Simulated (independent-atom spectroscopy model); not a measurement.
Calculated thin-foil intensities (RBEB ionisation, xraylib yields and rates) for an ideal detector. Only a fixed set of main lines is modelled (Kα, Kβ; from Sc Lℓ, Lη, Lα, Lβ1-4,6,15, Lγ1-3; from Gd Mα and Mβ, which are rough), and Siegbahn partners within 80 eV are merged at their weighted mean. Lines under 0.5 % are left out. Conditions: 200 keV beam, spectrum up to 20 keV.

Question: Which composition gives this spectrum?

```
energy (keV)  relative intensity
       0.525                79.9
       0.556                 8.4
       0.568                 2.5
       0.637                63.2
       0.648                19.5
       0.720                 3.8
       3.045                0.71
       3.443                19.0
       3.663                 8.1
       3.734                 3.4
       3.905                 2.3
       4.132                0.97
       4.376                0.66
       5.895               100.0
       6.490                13.4
```

In this model the signal per atom, relative to the largest, is 0.499 for the peak at 0.525, 1.00 for the peak at 5.895, 0.952 for the peak at 3.443.

A. MnSnO₃
B. Mn₂SnO₄
C. Mn₁₀SnO₁₆
D. Mn₅SnO₈

Answer: D. Assignments: 0.525 O Kα1,2, 0.556 Mn Lℓ, 0.568 Mn Lη, 0.637 Mn Lα1,2, 0.648 Mn Lβ1, 0.720 Mn Lβ3,4, 3.045 Sn Lℓ, 3.443 Sn Lα1,2, 3.663 Sn Lβ1, 3.734 Sn Lβ3,4, 3.905 Sn Lβ2,15, 4.132 Sn Lγ1, 4.376 Sn Lγ2,3, 5.895 Mn Kα1,2, 6.490 Mn Kβ1,3. Intensity over signal per atom gives O 79.9/0.499 ≈ 160, Mn 100.0/1.00 ≈ 100, Sn 19.0/0.952 ≈ 20, in the ratio 8 : 5 : 1.
